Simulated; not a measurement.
Computed properties of MnPd

MnPd:
```xyz
4
Lattice="3.8874 0.0000 0.0000 0.0000 3.8874 0.0000 0.0000 0.0000 3.6642" Properties=species:S:1:pos:R:3 pbc="T T T"
Mn     0.0000     0.0000     0.0000
Mn     1.9437     1.9437     0.0000
Pd     1.9437     0.0000     1.8321
Pd     0.0000     1.9437     1.8321
```
The run is spin-polarised; directions of the spins, atom by atom: ↑ ↓ 0 0.

Space group P4/mmm (No. 123), L1₀ or tetragonal B2; conventional cell a = b = 2.749 Å, c = 3.664 Å, α = β = γ = 90.00°.

Method: the unnamed program at the PBEsol level (PAW). Structure relaxed to zero pressure with the same functional. Other levels are named where they apply.

### Cell and energy

| Property | Value |
|---|---|
| Volume per atom | 13.84 Å³ |
| Density | 9.68 g/cm³ |
| Formation energy from the elements (no fitted shifts) | -0.20 eV/atom |

### Electronic structure

| Item | Result |
|---|---|
| Electronic character | metallic (no gap) |
| Density of states at the Fermi level | 0.14 states/eV per atom (mean over ±0.08 eV) |

### Magnetism

| Item | Value |
|---|---|
| Magnetic order | antiferromagnetic |
| Net moment | 0.00 μB per atom |

### Mechanics

| Quantity | Value |
|---|---|
| Bulk modulus (Birch–Murnaghan fit) | 1630 kbar |
| Pressure derivative B′ | 4.9 |

Its axis ratio c/a = 1.33 departs by over 6 % from that of the usual cell of this phase: another minimum, or an error of the functional. The cell was relaxed with PBEsol under the symmetry of its start, as lowered by the spin order; its stability against distortions is not shown here. Spin order of the final state: antiferromagnetic, chosen from 5 collinear starts compared on coarse meshes (ties went to the first, and starts can fall back to one state), not a proven ground state. Point labels and valley counts follow the cell and symmetry of the run, lower than the named group. Axis ratios of metals converge slowly with the k-mesh, so a and c are less sure than the volume. The references are the lowest solids computed at this level, not always the standard phases. Spin–orbit coupling is left out wherever it is not named.

Potentials: the later of the program's two PAW sets.
